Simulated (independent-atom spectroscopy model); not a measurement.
## TiPt₃: calculated X-ray and electron spectroscopy data

Density 17.766 g/cm³ (from a cell in the Crystallography Open Database); formula mass 633 g/mol; mass fractions Ti 7.6 %, Pt 92.4 %.

**X-ray fluorescence.** Simulated primary fluorescence of a thick homogeneous sample (Sherman equation, xraylib cascade cross sections); no secondary enhancement or detector response. Only a fixed set of main lines is modelled (Kα, Kβ; from Sc Lℓ, Lη, Lα, Lβ1-4,6,15, Lγ1-3; from Gd Mα and Mβ, which are rough), and Siegbahn partners within 80 eV are merged at their weighted mean. Lines under 1 keV or 0.3 % are left out.

Conditions: 59.54 keV photons, incidence 45°, take-off 45° from the surface.

| energy (keV) | assignment | relative intensity | depth (μm) |
| --- | --- | --- | --- |
| 2.050 | Pt Mα1,2 | 2.3 | 0.39 |
| 2.127 | Pt Mβ | 1.1 | 0.37 |
| 4.509 | Ti Kα1,2 | 0.40 | 0.52 |
| 8.266 | Pt Lℓ | 4.0 | 2.1 |
| 9.362 | Pt Lα2 | 11.1 | 2.9 |
| 9.443 | Pt Lα1 | 100.0 | 3.0 |
| 9.975 | Pt Lη | 1.9 | 3.4 |
| 10.840 | Pt Lβ6 | 1.9 | 4.1 |
| 10.854 | Pt Lβ4 | 19.0 | 4.1 |
| 11.071 | Pt Lβ1 | 90.4 | 4.4 |
| 11.235 | Pt Lβ3 | 24.3 | 4.5 |
| 11.248 | Pt Lβ2,15 | 31.5 | 4.5 |
| 12.942 | Pt Lγ1 | 11.4 | 2.8 |
| 13.273 | Pt Lγ2 | 3.5 | 3.0 |
| 13.361 | Pt Lγ3 | 3.3 | 2.3 |

The depth is the 1/e sampling depth of each line in this geometry.

**Electron-excited X-ray lines.** Line intensities are computed for a thin foil, without absorption or detector efficiency. Only a fixed set of main lines is modelled (Kα, Kβ; from Sc Lℓ, Lη, Lα, Lβ1-4,6,15, Lγ1-3; from Gd Mα and Mβ, which are rough), and Siegbahn partners within 80 eV are merged at their weighted mean. Lines under 0.5 % are left out.

Conditions: 60 keV beam, spectrum up to 20 keV.

| energy (keV) | assignment | relative intensity |
| --- | --- | --- |
| 0.395 | Ti Lℓ | 2.2 |
| 0.401 | Ti Lη | 0.79 |
| 0.452 | Ti Lα1,2 | 5.4 |
| 0.458 | Ti Lβ1 | 2.0 |
| 0.529 | Ti Lβ3,4 | 0.74 |
| 2.050 | Pt Mα1,2 | 100.0 |
| 2.127 | Pt Mβ | 46.4 |
| 4.509 | Ti Kα1,2 | 20.1 |
| 4.932 | Ti Kβ1,3 | 2.6 |
| 8.266 | Pt Lℓ | 2.3 |
| 9.362 | Pt Lα2 | 4.7 |
| 9.443 | Pt Lα1 | 41.6 |
| 10.840 | Pt Lβ6 | 0.56 |
| 10.854 | Pt Lβ4 | 2.1 |
| 11.071 | Pt Lβ1 | 16.2 |
| 11.235 | Pt Lβ3 | 2.4 |
| 11.248 | Pt Lβ2,15 | 8.5 |
| 12.942 | Pt Lγ1 | 3.2 |
| 13.273 | Pt Lγ2 | 0.52 |
| 13.361 | Pt Lγ3 | 0.65 |

**Photoelectron survey.** Peak areas are calculated for a homogeneous solid (computed cross sections, dipole angular factors, TPP-2M paths, tabulated binding energies of the elements, no chemical shifts). The TPP-2M gap parameter is set to 0, which shortens the paths if the solid is an insulator. At this photon energy non-dipole terms are ignored and TPP-2M is extrapolated. Listed are full shells bound by more than 14 eV, with kinetic energy above 150 eV and area above 1 % of the strongest (a doublet is listed only if both partners pass the cuts on binding and kinetic energy, and then whole if its stronger partner passes 1 %); Auger lines and the 2s levels of N, O and F are left out, and shallow levels are bands in real solids.

Conditions: photon energy 9251.7 eV, 60° between source and analyser.

```
binding energy (eV)  assignment  relative intensity
               51.7    Pt 5p3/2                 5.0
               65.3    Pt 5p1/2                 3.1
               71.2    Pt 4f7/2                 1.6
               74.5    Pt 4f5/2                 1.3
              101.7       Pt 5s                 3.3
              314.6    Pt 4d5/2                17.5
              331.6    Pt 4d3/2                13.5
              519.4    Pt 4p3/2                29.0
              560.9       Ti 2s                 2.8
              609.1    Pt 4p1/2                17.0
              725.4       Pt 4s                15.3
             2122.0    Pt 3d5/2                72.3
             2202.0    Pt 3d3/2                55.0
             2645.0    Pt 3p3/2               100.0
             3027.0    Pt 3p1/2                54.5
             3296.0       Pt 3s                41.9
             4966.0       Ti 1s                22.3
```

**Photon attenuation.** Mixture-rule values, computed from tabulated elemental coefficients (Elam et al. 2002): photoabsorption, coherent and incoherent scattering.

```tsv
hν (keV)	μ/ρ (cm²/g)	half-value layer (mm)	photo (%)	coherent (%)	incoherent (%)
4.91	624.9	0.000624	98.8	1.2	0.0
8.048	196.0	0.00199	97.2	2.7	0.0
15	148.5	0.00263	98.0	2.0	0.0
50	6.520	0.0598	89.7	8.7	1.5
80	8.102	0.0482	95.4	3.3	1.3
122.1	2.855	0.137	91.9	4.6	3.5
132	2.330	0.167	90.8	4.9	4.3
150	1.671	0.233	88.7	5.4	5.9
242	0.5394	0.723	76.6	7.1	16.3
511	0.1398	2.79	44.4	6.7	48.9
```
